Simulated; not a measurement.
Cu3Sn:
```yaml
crystal:
  lattice:
    - [4.25033, 0.00000, 0.00000]
    - [0.00000, 5.44436, 0.00000]
    - [0.00000, 0.00000, 4.77694]
  atoms:
    - { symbol: Cu, position: [0.50000, 0.00000, 0.29746] }
    - { symbol: Cu, position: [0.00000, 0.50000, 0.70254] }
    - { symbol: Cu, position: [0.00000, 0.75328, 0.15451] }
    - { symbol: Cu, position: [0.00000, 0.24672, 0.15451] }
    - { symbol: Cu, position: [0.50000, 0.74672, 0.84549] }
    - { symbol: Cu, position: [0.50000, 0.25328, 0.84549] }
    - { symbol: Sn, position: [0.50000, 0.50000, 0.34467] }
    - { symbol: Sn, position: [0.00000, 0.00000, 0.65533] }
```

Relaxed with PBEsol. Special points in fractions of this cell's reciprocal vectors: Γ (0.000, 0.000, 0.000); X (0.500, 0.000, 0.000); S (0.500, 0.500, 0.000); Y (0.000, 0.500, 0.000); Z (0.000, 0.000, 0.500); U (0.500, 0.000, 0.500); R (0.500, 0.500, 0.500); T (0.000, 0.500, 0.500).

Problem. List the band energies nearest the Fermi level at these points for PBEsol with spin–orbit coupling in a plane-wave PAW code.

Solution. In eV from the Fermi level; about four levels below and three above (degenerate sets whole), none deeper than 8.9 eV; points with the same levels are listed once.

```tsv
k	below	above
Γ	-1.77 -1.77 -1.27 -1.27	0.80 0.80 1.46 1.46
X	-1.30 -1.30 -1.30 -1.30	1.10 1.10 1.10 1.10
S	-0.28 -0.28 -0.28 -0.28	0.33 0.33 0.33 0.33
Y	-0.21 -0.21 -0.21 -0.21	1.27 1.27 1.27 1.27
Z	-1.56 -1.56 -0.89 -0.89	0.11 0.11 0.35 0.35
U	-1.71 -1.71 -1.71 -1.71	0.86 0.86 0.86 0.86
R	-2.09 -2.09 -2.09 -2.09	5.11 5.11 5.11 5.11
T	-2.42 -2.42 -2.42 -2.42	1.28 1.28 1.28 1.28
```

Space group Pmmn. The first step of the workflow began from a Materials Project structure, measured or hypothetical; the Crystallography Open Database files this formula in space group No. 59, but the cells were not matched. Its standing as an ambient phase is unchecked. The cell was relaxed with PBEsol under the symmetry of its start; its stability against distortions is not shown here. No spin polarisation was allowed.

Potentials: the earlier of the program's two PAW sets. The files were generated under PBE; for other functionals the program regenerates the frozen cores, and for LDA and PBEsol the local potential too.
